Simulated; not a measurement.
According to plane-wave PAW r²SCAN, ScNiN$_{2}$ in the trigonal phase (R-3m; Sc on 3b, Ni on 3a, N on 6c) relaxes to a = 3.295 Å, c = 16.906 Å. Sc has 6 nearest neighbours from 2.19 Å (octahedral); Ni has 2 nearest neighbours from 1.72 Å (linear). Against the elements it lies at -0.39 eV/atom, with no fitted shifts.

Electronic character: metallic (no gap). The magnetic state found is ferromagnetic. The net moment is 0.68 μB per atom.

The start of the workflow was typed in or built on a structure type; neither database checked (COD, Materials Project) lists it. Whether it is the stable phase at ambient conditions was not checked. The cell was relaxed with r²SCAN under the symmetry of its start; its stability against distortions is not shown here. Spin order of the final state: ferromagnetic, the only order run, not a proven ground state. Other orbital occupations within this spin state were not tried. No Hubbard U is applied. For itinerant 3d metals, meta-GGAs of the SCAN family and hybrids are commonly reported to give too large moments. The references are the lowest solids computed at this level, not always the standard phases (solids in place of the gases).

Potentials: the earlier of the program's two PAW sets. The files were generated under PBE; for other functionals the program regenerates the frozen cores, and for LDA and PBEsol the local potential too.
